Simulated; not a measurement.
Mo2CCl2:
```xyz
5
Lattice="3.3493 0.0000 0.0000 -1.6746 2.9005 0.0000 0.0000 0.0000 37.0000" Properties=species:S:1:pos:R:3 pbc="T T F"
Cl     0.0000     1.9337    15.8206
Mo     1.6746     0.9668    17.5759
C      0.0000     0.0000    18.5000
Mo     0.0000     1.9337    19.4241
Cl     1.6746     0.9668    21.1794
```
Free-standing layer in the xy plane with vacuum along z and no interaction between images.

Relaxed with r²SCAN+D4.

All from plane-wave PAW r²SCAN+D4, unless another level is named. Give the HSE06 ionisation potential.

4.83 eV.

Next, the HSE06 gap on the r²SCAN+D4 cell?

0.69 eV.

And the electron effective mass, in the valley at fractional k = (−0.128, 0.255, 0), on a K–Γ line, 62 % of the way from K?

0.82 along x, 0.98 along y (mₑ). These Cartesian axes are not the principal axes of this valley.

And the band gap?

0.22 eV (indirect).

Space group P-3m1 (M2XT2 MXene (fcc sites)-type). The layer was typed in or built on a layer type; whether it exists free-standing was not checked. The r²SCAN+D4 relaxation kept the symmetry of its start; its stability against distortions is not shown here. No spin polarisation was allowed. Spin–orbit coupling is left out wherever it is not named.

Potentials: the later of the program's two PAW sets.
